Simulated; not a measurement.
Problem. P2Ru in space group Pnnm (No. 58; P on 4g, Ru on 2a) is relaxed with plane-wave PAW HSE06. What lattice parameters of the conventional cell result?

Solution. a = 5.092 Å, b = 5.877 Å, c = 2.861 Å.

Problem. Give the free coordinates with the occupied sites.

Solution. In one choice of origin and axes:

| atom | site | symmetry | x | y | z |
|---|---|---|---|---|---|
| P | 4g | ..m | 0.1626 | 0.3735 | 0.0000 |
| Ru | 2a | ..2/m | 0.0000 | 0.0000 | 0.0000 |

Problem. Is it a metal or does it have a gap at this level?

Solution. A gap of 1.05 eV, indirect.

The first step of the workflow began from a Materials Project structure, measured or hypothetical; the Crystallography Open Database files this formula in space group No. 58, but the cells were not matched. Its standing as an ambient phase is unchecked. The cell was relaxed with HSE06 under the symmetry of its start; whether a distortion lowers the energy is not shown. The run is not spin-polarised. The hybrid was solved on a coarse mesh, the path and, where they were found, the r²SCAN edge points; its band edges are the extreme levels among these. Spin–orbit coupling is left out wherever it is not named.

Potentials: the later of the program's two PAW sets.
